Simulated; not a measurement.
AlN (rock salt, Fm-3m) at seven volumes, PBEsol in a plane-wave PAW code, scaled uniformly. One row is withheld.

```json
[
 {"V (Å³/atom)": "7.530", "P (GPa)": "?", "gap on the k-mesh (eV)": "?"},
 {"V (Å³/atom)": "7.778", "P (GPa)": "18.38", "gap on the k-mesh (eV)": "5.02"},
 {"V (Å³/atom)": "8.026", "P (GPa)": "8.50", "gap on the k-mesh (eV)": "4.84"},
 {"V (Å³/atom)": "8.275", "P (GPa)": "0.00", "gap on the k-mesh (eV)": "4.55"},
 {"V (Å³/atom)": "8.523", "P (GPa)": "-7.33", "gap on the k-mesh (eV)": "4.27"},
 {"V (Å³/atom)": "8.771", "P (GPa)": "-13.64", "gap on the k-mesh (eV)": "4.00"},
 {"V (Å³/atom)": "9.019", "P (GPa)": "-19.07", "gap on the k-mesh (eV)": "3.76"}
]
```

Q: Fit the shown pressures and predict the withheld one.

A: P = (3/2)B₀(x^(7/2) − x^(5/2))[1 + (3/4)(B′ − 4)(x − 1)] with x = (V₀/V)^(2/3). Least squares on the six rows gives V₀ = 8.275 Å³/atom, B₀ = 263 GPa, B′ = 3.97. At V = 7.530, x = 1.0649 and P = 29.93 GPa. The run itself gave 29.84 GPa.

Q: Do the same for the gap.

A: A parabola in y = ln(V/V₀) gives E_g = 4.55 + (-8.5)y + (-9)y² eV; at y = -0.0943 that is 5.27 eV. The run gave 4.96 eV, so one smooth curve does not hold; the edges may move to other bands or points.

This is a known high-pressure phase of the composition, computed here without thermal motion. The cell at V₀ was relaxed to zero pressure with PBEsol under the symmetry of its start; phonons on a q-mesh at that volume show no instability.

Potentials: the later of the program's two PAW sets.
